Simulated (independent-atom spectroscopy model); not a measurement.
Simulated ion backscattering from a thin film (Rutherford cross sections with L'Ecuyer screening, mean atomic weights, no energy loss or resonances); ideal resolution, and atoms about as light as the ion give no peak. Conditions: 3 MeV ⁷Li ions, scattering angle 160°.

Question: Which composition gives this spectrum?

```
energy (keV)  relative intensity
        2060                16.8
        2508                32.7
        2609               100.0
```

In this model the signal per atom, relative to the largest, is 0.168 for the peak at 2060, 0.654 for the peak at 2508, 1.00 for the peak at 2609.

A. EuGePt
B. EuGe₃Pt
C. EuGe₁₂Pt₄
D. EuGe₂Pt₂

Answer: D. Assignments: 2060 Ge, 2508 Eu, 2609 Pt. Intensity over signal per atom gives Ge 16.8/0.168 ≈ 100, Eu 32.7/0.654 ≈ 50, Pt 100.0/1.00 ≈ 100, in the ratio 2 : 1 : 2.
